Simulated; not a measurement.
## MgO, first-principles data

MgO:
```yaml
crystal:
  lattice:
    - [3.49433, 0.00000, 0.00000]
    - [-1.74716, 3.02618, 0.00000]
    - [0.00000, 0.00000, 4.19509]
  atoms:
    - { symbol: Mg, position: [0.66667, 0.33333, 0.75000] }
    - { symbol: Mg, position: [0.33333, 0.66667, 0.25000] }
    - { symbol: O, position: [0.66667, 0.33333, 0.25000] }
    - { symbol: O, position: [0.33333, 0.66667, 0.75000] }
```

Space group P6_3/mmc (No. 194); conventional cell a = b = 3.4943 Å, c = 4.1951 Å, α = β = 90.00°, γ = 120.00°.

Method: DFT-PBEsol with PAW potentials. Structure relaxed to zero pressure with the same functional. Other levels are named where they apply.

### Cell and energy

- Volume per atom = 11.09 Å³
- Density = 3.02 g/cm³
- Formation energy from the elements (no fitted shifts) = -2.67 eV/atom

### Electronic structure

Band gap: 3.28 eV (direct)
Valence-band maximum: at Γ
Conduction-band minimum: at Γ
Electron effective mass: 0.33, 0.33, 0.37 mₑ (principal values)
Weight of the conduction-edge state by species (Voronoi cells): Mg 50 %, O 50 %
Hole effective mass: 0.39, 2.0, 2.0 mₑ (principal values)
Weight of the valence-edge state by species (Voronoi cells): O 94 %, Mg 6 %
HSE06 gap on the PBEsol cell: 5.00 eV

### Mechanics

- Bulk modulus (Birch–Murnaghan fit) = 130 GPa
- Pressure derivative B′ = 4.1
- Elastic constants (relaxed ions, GPa) = C11 = 182, C12 = 125, C13 = 75.3, C33 = 258, C44 = 113
- Mechanical stability = stable (all eigenvalues of C positive)
- Hill bulk and shear moduli = 130 and 62.3 GPa
- Young's modulus = 161 GPa
- Poisson's ratio = 0.29
- Debye temperature from the elastic constants = 677 K

### Dielectric response

Electronic dielectric constant ε∞ (DFPT): 3.05 (xx = yy), 3.07 (zz)
Static dielectric constant ε0 (ions relaxed, cell fixed): 6.05 (xx = yy), 9.79 (zz)
Born charges (a third of the trace): Mg +1.85, O -1.85 e

### Phonons

- Highest zone-centre frequency (without LO–TO term): 65.9 meV
- Zone-centre stability: no imaginary mode at Γ
- Dynamical stability on the path: stable (no imaginary branch)
- Zero-point energy: 73.3 meV/atom
- Vibrational entropy at 300 K: 14.4 J/(K·mol of atoms)

The workflow started from a Materials Project entry (that database holds measured and hypothetical structures alike); the Crystallography Open Database copy checked does not list it. It is not the phase usual at ambient conditions (space group No. 225). The cell was relaxed with PBEsol under the symmetry of its start. The references are the lowest solids computed at this level, not always the standard phases (solids in place of the gases).

Potentials: the earlier of the program's two PAW sets. The files were generated under PBE; for other functionals the program regenerates the frozen cores, and for LDA and PBEsol the local potential too.
